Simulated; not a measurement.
# Y2Zn3N4 — field gradients at the nuclei

The cell is a Materials Project structure (computed, not necessarily an observed phase).

Space group C2/c (No. 15); a = 11.6055, b = 7.1792, c = 6.3457 Å, β = 91.72°.

| site | Wyckoff | site symmetry | x | y | z |
| --- | --- | --- | --- | --- | --- |
| Y | 8f | 1 | 0.3581 | 0.8720 | 0.6416 |
| Zn5 | 8f | 1 | 0.1524 | 0.9159 | 0.0300 |
| Zn9 | 4e | 2 | 0.5000 | 0.2391 | 0.7500 |
| N11 | 8f | 1 | 0.2334 | 0.9206 | 0.3319 |
| N15 | 8f | 1 | 0.4506 | 0.8015 | 0.9758 |

One atom of each set is listed; the run and its k-mesh use a cell of 18 atoms with edges of 6.82, 6.82, 6.35 Å.

Computed with an electronic-structure code: DFT, r2SCAN, plane waves and PAW, scalar-relativistic, 500 eV cutoff, Γ-centred 5×5×5 k-points, Fermi–Dirac smearing 0.02 eV.

Conventions: |V_zz| ≥ |V_yy| ≥ |V_xx|, η = (V_xx − V_yy)/V_zz, C_Q = eQV_zz/h. ν_Q = 3|C_Q|/[2I(2I − 1)].

67Zn: I = 5/2, Q = 122.0 mb; N-14: I = 1, Q = 20.44 mb. Quadrupole moments are those of Pyykkö's year-2017 table.

```csv
site,atoms,first shell,C_Q (MHz),η,ν_Q (MHz)
Zn5,4,3 N at 1.97–2.11 Å,46.2,0.53,6.94
Zn9,2,"2 N at 1.84 Å, angle 162°",-62.5,0.03,9.38
N11,4,"2 Zn at 1.98–2.11 Å, 3 Y at 2.36–2.43 Å",-1.79,0.83,2.68
N15,4,"2 Zn at 1.84–1.97 Å, angle 94°; also 3 Y at 2.40–2.80 Å",-1.45,0.65,2.18
```

At Zn5 V_zz stands upright on the plane through its three neighbours (within 1°). At Zn9 V_zz points along the line of its two bonds (within 2°).

Y has no stable isotope with a ground-state quadrupole moment in the table, so these sites are left out.

At this cell the principal stresses reach 6 GPa in size with r2SCAN, which can matter for small gradients. The largest force is 0.4 eV/Å, so the atoms aren't at the calculated equilibrium and relaxing them would move these values. Without spin–orbit coupling (the program notes it for Y) the gradients can shift by some per cent, and by up to a factor of two, as the program warns. With these PAW files V_zz is typically within 2 to 3 % of all-electron values, but misses above 10 % occur on Zn.

The run behind this (18 atoms in its input) took 6.6 min on one thread of Arm Neoverse N1. Launch command: `dft run input.yaml --threads 1 --pin off --max-ram 2560MiB --backend cpu --events-out ev --progress --plain --runs-dir out`. The host was shared, and the program was a development build.
